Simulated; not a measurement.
Starting cell, Mg₂Sn (antifluorite type, space group Fm-3m):

```xyz
3
Lattice="0.0000 3.4080 3.4080 3.4080 0.0000 3.4080 3.4080 3.4080 0.0000" Properties=species:S:1:pos:R:3 pbc="T T T"
Sn     0.0000     0.0000     0.0000
Mg     1.7040     1.7040     1.7040
Mg     5.1120     5.1120     5.1120
```

In each cell atom 1 (Sn, nearest neighbour Mg at 2.951 Å; its periodic images, 4.8 Å or more away, move with it) moves by s·(1.000, 0.000, 0.000) (along Cartesian x), the rest being held.

Level of theory: PBE (plane waves to 420 eV, PAW, scalar-relativistic). k mesh 10×10×10 (Γ-centred), Fermi-Dirac smearing 0.05 eV. With partly filled bands, energies and forces of such displacements shift with the k mesh and the smearing. F∥ is the force on the atom along that direction. At this level the bands of Mg2Sn touch or barely overlap; measurements give the solid a gap. Mg2Sn was relaxed with its symmetry unable to fall. The PAW data are the program's earlier set.

| s (Å) | F∥ (eV/Å) |
|---|---|
| -0.890 | 2.731 |
| -0.712 | 2.518 |
| -0.534 | 2.068 |
| -0.356 | 1.453 |
| -0.178 | 0.748 |
| 0.000 | 0.000 |
| 0.178 | -0.748 |
| 0.356 | -1.453 |
| 0.534 | -2.068 |
| 0.712 | -2.518 |
| 0.890 | -2.731 |

Problem. What is the force constant k = d²E/ds² of this move at s = 0?

Solution. 4.24 eV/Å². The forces along the line at the two nearest points give (0.748 − (-0.748)) / (2·0.178) = 4.20 eV/Å²; the next pair corrects for the finite step.

(For displaced atoms, the force is minus the slope of the energy, and its curvature is a force constant, which sets phonon frequencies.)
